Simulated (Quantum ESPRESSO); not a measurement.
## Quadrupole interaction in Sr₂HfO₄

```
HfSr2O4
1.0
   -2.03927     2.03927     6.37291
    2.03927    -2.03927     6.37291
    2.03927     2.03927    -6.37291
Sr Hf O
2 1 4
Cartesian
  0.00000   0.00000   8.25062
  0.00000   0.00000   4.49520
  0.00000   0.00000   0.00000
  0.00000   2.03927   0.00000
  2.03927   0.00000   0.00000
  0.00000   0.00000  10.65933
  0.00000   0.00000   2.08649
```
The geometry is a computed Materials Project entry, not a measured one. It is Sr2HfO4 in I4/mmm; whether this form has been observed was not checked. Stability against distortions was not tested. Forces on the atoms reach 0.21 eV/Å at this level. The run has no spin polarisation.

Principal values are ordered |Vxx| ≤ |Vyy| ≤ |Vzz|, η = (Vxx − Vyy)/Vzz, and C_Q = eQVzz/h is given by its size. Cores are frozen. Against all-electron runs on small test molecules, this scheme's |Vzz| missed by −2 to +6 % on O. Sr, Hf had no test against all-electron runs. Spin–orbit coupling is left out, a limit on Hf.

Quadrupole moments taken as inputs (sizes, barn, from the tables of PySCF and pymatgen): ⁸⁷Sr 0.305, ¹⁷⁷Hf 3.37, ¹⁷O 0.0256.

What do the calculations give at each independent site (field gradients by a PBE PAW density (pw.x of a modified build of Quantum ESPRESSO, JTH datasets) with the all-electron reconstruction of Petrilli and co-workers, 22.5 Ha, k-mesh 8×8×8 through Γ)?


```
site             site symmetry  Vzz (a.u.)   η_Q  ∣C_Q∣ (MHz)
---------------  -------------  ----------  ----  -----------
Sr (atoms 1, 2)            4mm      -0.678  0.00  48.6 (⁸⁷Sr)
Hf (atom 3)              4/mmm       0.470  0.00  372 (¹⁷⁷Hf)
O1 (atoms 4, 5)            mmm      -0.192  0.59   1.16 (¹⁷O)
O2 (atoms 6, 7)            4mm      -0.291  0.00   1.75 (¹⁷O)
```
